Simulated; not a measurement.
The slice is one period of a {110} plane through atoms; its size isn't given.

The numbers are results of PBEsol (plane waves to 420 eV, PAW, scalar-relativistic), not measurements. Near the nuclei the fields are pseudised (PAW); where an atom keeps semicore shells as valence, they peak there.

```
|@@%%##++--::::..::::--++##%%|
|####**==--::......::--==**##|
|++++==--::..      ..::--==++|
|====--::....      ....::--==|
|----::::..          ..::::--|
|====--::....      ....::--==|
|++++==--::..      ..::--==++|
|####**==--::......::--==**##|
|@@%%##++--::::..::::--++##%%|
|@@@@##++==----------==++##@@|
|@@%%##++======++======++##%%|
|####**++==++******++==++**##|
|++++====++##########++====++|
|========**##########**======|
|------++**####**####**++----|
|========**##########**======|
|++++====++##########++====++|
|####**++==++******++==++**##|
|@@%%##++======++======++##%%|
|@@@@##++==----------==++##@@|
```
Scale: ten equal steps from -2.36 (start of ' ') to 1.15 (end of '@'), in the order ' .:-=+*#%@'. Values: log₁₀ of the valence density in e/Å³. The map has 14 points along u (two characters each, u = 0 at the left) and 20 along v (v = 0 in the bottom row). The scale is logarithmic, as a density can span decades between atoms and voids.

```
|xxxx@@##--          --##@@xx|
|@@@@%%**::          ::**%%@@|
|####++--..          ..--++##|
|::....                  ....|
|                            |
|::....                  ....|
|####++--..          ..--++##|
|@@@@%%**::          ::**%%@@|
|xxxx@@##--          --##@@xx|
|xxxx@@##::          ::##@@xx|
|xxxx@@++  ..==**==..  ++@@xx|
|@@@@##....**@@@@@@**....##@@|
|##**::  ++@@@@@@@@@@++  ::**|
|::..  ::@@@@xxxxxx@@@@..  ..|
|      --@@@@xxxxxx@@@@--    |
|::..  ..@@@@xxxxxx@@@@::  ..|
|##**::  ++@@@@@@@@@@++  ::**|
|@@@@##....**@@@@@@**....##@@|
|xxxx@@++  ..==**==..  ++@@xx|
|xxxx@@##::          ::##@@xx|
```
Scale: ten equal steps from 0.00 (start of ' ') to 0.85 (end of '@'), in the order ' .:-=+*#%@'. Values: electron localisation function (ELF). The map has 14 points along u (two characters each, u = 0 at the left) and 20 along v (v = 0 in the bottom row). Points within 0.5 Å of a nucleus are blanked (x), as the pseudised field means little there.

Q: Which relaxed crystal do these maps come from?
A) SrF₂ (fluorite)
B) hypothetical HfSi₂ (fluorite)
C) CaF₂ (fluorite)

A: A, SrF₂ (fluorite). Atoms on the slice: Sr at (0.50, 0.25); F at (0.00, 0.00); F at (0.00, 0.50)

All were relaxed with their symmetry unable to fall. HfSi2 is run without spin polarisation. HfSi2 was placed on the fluorite prototype; in this space group it isn't among the measured cells at hand, so it is a hypothetical phase, unless it forms under other conditions. Spin-orbit coupling is left out.
